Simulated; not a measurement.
## Calculated field gradients at the nuclei for Bi2Te3 under strain

The cell is a COD entry, relaxed with PBE at fixed cell and then changed (z stretched by 2 %, ions relaxed).

```
CELL_PARAMETERS angstrom
2.19300 1.26613 10.36898
-2.19300 1.26613 10.36898
0.00000 -2.53226 10.36898
ATOMIC_POSITIONS crystal
Bi 0.39923 0.39923 0.39923
Bi 0.60077 0.60077 0.60077
Te 0.00000 0.00000 0.00000
Te 0.21142 0.21142 0.21142
Te 0.78858 0.78858 0.78858
```

Atom numbers follow the list; atoms alike are taken as one site, whose name carries the number of the first.

Method: Kohn–Sham DFT, PBE, plane waves and PAW, scalar-relativistic, 420 eV cutoff, Γ-centred 12×12×12 k-points, Fermi–Dirac smearing 0.02 eV.

C_Q = eQV_zz/h, which is 24.18 MHz for Q = 1 b and V_zz = 10²¹ V/m²; η = (V_xx − V_yy)/V_zz.

209Bi: I = 9/2, Q = -516.0 mb. Nuclear quadrupole moments: year-2017 set (Pyykkö).

| site | atoms (order as listed) | first shell | V_zz (10²¹ V/m²) | η | C_Q (MHz) |
| --- | --- | --- | --- | --- | --- |
| Bi | 1, 2 | 6 Te at 3.07–3.26 Å | 2.93 | 0.00 | -36.5 |
| Te3 | 3 | 6 Bi at 3.26 Å | 10.72 | 0.00 | – |
| Te4 | 4, 5 | 3 Bi at 3.07 Å | -0.67 | 0.00 | – |

An axis of threefold or higher order runs through Bi, Te3 and Te4, so V_zz lies along it and η is zero.

Te has no stable isotope with a ground-state quadrupole moment in the table, so no C_Q is given.

Spin–orbit coupling is left out, which by the program's warning shifts gradients at and beside heavy atoms such as Bi by some per cent, and by up to a factor of two. With a gap of 0.4 eV on this mesh, the gradients can still move by some per cent as the k-mesh gets denser.

Time and hardware: the run behind this (5 atoms in its input) took 4.1 min on one thread of Intel Xeon Platinum 8259CL (Skylake/Cascade Lake), with a peak memory of 1.5 GiB. Command: `dft run input.yaml --threads 1 --pin off --max-ram 3072MiB --backend cpu --events-out ev --progress --plain --runs-dir out`. The host was shared, and the program was a development build.
